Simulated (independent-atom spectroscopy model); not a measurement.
# Electron backscattering and penetration of Na₆P₄W

Material: Na₆P₄W, density 2.895 g/cm³ (from a DFT-relaxed cell). Monte Carlo simulation with 6000 electron tracks, free-atom Dirac elastic cross sections and the Joy-Luo stopping power; no straggling, secondaries or channelling.

Input settings:

```yaml
task: "sem"
elements: ["Na", "P", "W"]
counts: [6, 4, 1]
density: 2.895   # g/cm^3
beam_energy: [10, 20, 50]   # keV
tilt: 0   # deg
```

Beam tilt 0° from the normal.

```
beam (keV)  backscatter coefficient  mean exit energy / beam energy  depth holding 99 % of tracks (nm)  median deposition depth (nm)  radius holding 90 % of exits (nm)
        10                     0.28                            0.69                               1000                           340                                550
        20                     0.29                            0.69                               3300                          1000                               1800
        50                     0.31                            0.69                              15000                          4600                               8400
```

Run: 2.5 s of CPU time on 1 thread of Intel(R) Xeon(R) Processor @ 2.60GHz (shared host), peak memory 0.87 GiB.
